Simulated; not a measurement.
LaN (rock salt, Fm-3m) under volume change, PBE (plane waves, PAW), scaled uniformly.

| V (Å³/atom) | E − E(relaxed) (meV/atom) | P (GPa) |
|---|---|---|
| 17.037 | 67.4 | 13.73 |
| 17.599 | 28.4 | 8.54 |
| 18.161 | (withheld) | (withheld) |
| 18.722 | 0.0 | 0.00 |
| 19.284 | 6.1 | -3.39 |
| 19.846 | (withheld) | (withheld) |
| 20.407 | 49.9 | -8.83 |

Question: Fill in the missing entries.

Answer: 
- 19.846, E − E(relaxed) (meV/atom): 23.2
- 19.846, P (GPa): -6.33
- 18.161, E − E(relaxed) (meV/atom): 6.7
- 18.161, P (GPa): 3.96

Question: What does a third-order Birch–Murnaghan fit give for V₀, B₀ and B′?

Answer: V₀ = 18.73 Å³/atom, B₀ = 121 GPa, B′ = 3.8.

The workflow started from an entry of the Crystallography Open Database (COD). Its standing as an ambient phase is unchecked. The cell was relaxed with PBE under the symmetry of its start; its stability against distortions is not shown here. Scalar-relativistic: spin–orbit coupling is off unless named, which matters more the heavier the elements.

Potentials: the later of the program's two PAW sets.
